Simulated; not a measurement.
An input:

Input:
```yaml
crystal:
  lattice:
    - [-2.0047418947, 2.0047418947, 6.7675829355]
    - [2.0047418947, -2.0047418947, 6.7675829355]
    - [2.0047418947, 2.0047418947, -6.7675829355]
  atoms:
    - { symbol: K, position: [0.6440513861, 0.6440513861, 0.0] }
    - { symbol: K, position: [0.3559486139, 0.3559486139, 0.0] }
    - { symbol: Mg, position: [0.0, 0.0, 0.0] }
    - { symbol: H, position: [0.0, 0.5, 0.5] }
    - { symbol: H, position: [0.5, 0.0, 0.5] }
    - { symbol: H, position: [0.8521575616, 0.8521575616, 0.0] }
    - { symbol: H, position: [0.1478424384, 0.1478424384, 0.0] }
kpoints:
  mp_grid: { grid: [10, 10, 10] }
  band_path:
    path:
      - [[0.0, 0.0, 0.0], [0.0, 0.0, 0.5], [0.25, 0.25, 0.25], [0.0, 0.5, 0.0], [0.0, 0.0, 0.0], [0.5, 0.5, -0.5], [0.2719376331, 0.7280623669, -0.2719376331]]  # Γ-X-P-N-Γ-M-S
      - [[-0.2719376331, 0.2719376331, 0.2719376331], [0.0, 0.0, 0.0]]  # S_0-Γ
      - [[0.0, 0.0, 0.5], [-0.0438752661, 0.0438752661, 0.5]]  # X-R
      - [[0.5, 0.5, -0.0438752661], [0.5, 0.5, -0.5]]  # G-M
      - [VBM, CBM]
    npoints: 12
hamiltonian:
  xc: r2scan
  pseudopotentials: { kind: paw }
scf:
  n_extra_bands: 14
  convergence: { dr2_threshold: 0.0000000001 }
  occupations: { method: fixed }
checkpoint: { write: static.run }
output:
  forces: true
  stress: true
  eigenvalues: true
  cutoff_correction: 700 eV
  dos:
    e_range: [-15.0, 12.0]
    de: 0.05
    nscf_kmesh: { grid: [15, 15, 15] }
    projected: { site_lists: { cell: [H, K, Mg] } }
```

Question: How many symmetry operations and irreducible k-points will the run report?

Answer: 16 operations, 102 of 1000 k-points.

Question: With a cutoff of 500 eV, how many plane waves at Γ?

Answer: 2809.

It took about 2.5 core-minutes (a rough figure) on shared server cores.

Space group I4/mmm. The first step of the workflow began from a Materials Project structure, measured or hypothetical; the Crystallography Open Database files this formula in space group No. 139, but the cells were not matched. Whether it is the stable phase at ambient conditions was not checked. The r²SCAN relaxation kept the symmetry of its start; whether a distortion lowers the energy is not shown.

Potentials: the later of the program's two PAW sets.

The program is a plane-wave DFT code.
